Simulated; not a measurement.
A starting guess for InMo3C:

```
CELL_PARAMETERS angstrom
      4.16360     0.00000     0.00000
      0.00000     4.16360     0.00000
      0.00000     0.00000     4.16360
ATOMIC_POSITIONS crystal
  In 0.00000 0.00000 0.00000
  Mo 0.00000 0.50000 0.50000
  Mo 0.50000 0.00000 0.50000
  Mo 0.50000 0.50000 0.00000
  C  0.50000 0.50000 0.50000
```

What pressure does DFT-PBE with PAW potentials find here?

8.7 GPa.

Cell and atoms are relaxed under the start's symmetry. What changes?

The volume grows by 3.7 % and the energy changes by -14 meV/atom; space group Pm-3m. Structure at the end of this first relaxation, on a coarse k-mesh:
```
CELL_PARAMETERS angstrom
      4.21375     0.00000     0.00000
      0.00000     4.21375     0.00000
      0.00000     0.00000     4.21375
ATOMIC_POSITIONS crystal
  In 0.00000 0.00000 0.00000
  Mo 0.00000 0.50000 0.50000
  Mo 0.50000 0.00000 0.50000
  Mo 0.50000 0.50000 0.00000
  C  0.50000 0.50000 0.50000
```

The start of the workflow was typed in or built on a structure type; neither database checked (COD, Materials Project) lists it. Whether it is the stable phase at ambient conditions was not checked. The cell was relaxed with PBE under the symmetry of its start; its stability against distortions is not shown here. The run is not spin-polarised. Its formation energy is positive at this level, so the cell may be metastable or incomplete.

Potentials: the later of the program's two PAW sets.
